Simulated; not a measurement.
## PaGe (space group Fm-3m, from a cell of ThGe)

The computed numbers are results of PBE+U (U_eff = 6 eV on Pa 5f), scalar-relativistic (collinear spin) in a plane-wave PAW code at 420 eV, Γ-centred 8×8×8 mesh, 0.05 eV Gaussian smearing; PAW files: the program's generated set soft_2.

```
Pa Ge
1.0
     0.00000    2.98729    2.98729
     2.98729    0.00000    2.98729
     2.98729    2.98729    0.00000
Pa Ge
1 1
Direct
  0.50000 0.50000 0.50000
  0.00000 0.00000 0.00000
```

The start was a prototype's sites filled with these elements, not a measured cell.

Magnetic state: ferromagnetic, site spin moments Pa 0.92 μB.

The pressure at this geometry is 1.6 GPa.

Question: Which orbitals carry the states at the Fermi level, and how many states are there?

Answer: Within 0.1 eV of it: Pa 6d 42 %, Ge 4p 41 %, Pa 5f 14 % (shares among the projected shells). The density of states at the Fermi level is about 0.3 states/eV per cell, averaged over 0.3 eV.

Density of states (tetrahedra, averaged over 0.5 eV; states/eV per cell of 2 atoms; energy in eV from the Fermi level):

| E (eV) | DOS |
| --- | --- |
| -4.60 | 0.0 |
| -4.10 | 0.8 |
| -3.60 | 1.9 |
| -3.10 | 1.3 |
| -2.60 | 1.2 |
| -2.10 | 1.7 |
| -1.60 | 4.8 |
| -1.10 | 1.4 |
| -0.60 | 0.7 |
| -0.10 | 0.3 |
| 0.40 | 1.0 |
| 0.90 | 1.2 |
| 1.40 | 1.6 |
| 1.90 | 1.9 |
| 2.40 | 5.0 |
| 2.90 | 10.6 |

Open d and f shells can converge to several self-consistent states; this is the one that the run reached. Spin–orbit coupling, which matters for such heavy elements, is left out. The order of the orbitals lowers the symmetry, along an axis that is one of several equivalent ones. Site moments are of spin, integrated over atomic spheres. A U this large suits insulating oxides and halides; in metallic or weakly ionic compounds it tends to overlocalise the f shell and to swell the cell, often by several per cent. Moments, order and f weight that it makes in a metal aren't predictions.

Cost: of two timed runs behind this (inputs of 2 atoms), the shorter needed 11 s of wall time and the longer 26 s, on 2 threads of Arm Neoverse V1. Among them: PBE+U single point, 11 s. Launch command: `dft run input.yaml --threads 2 --pin off --max-ram 3072MiB --backend cpu --events-out ev --progress --plain --runs-dir out`. The hosts were shared, so the times are rough. The program was a development build.
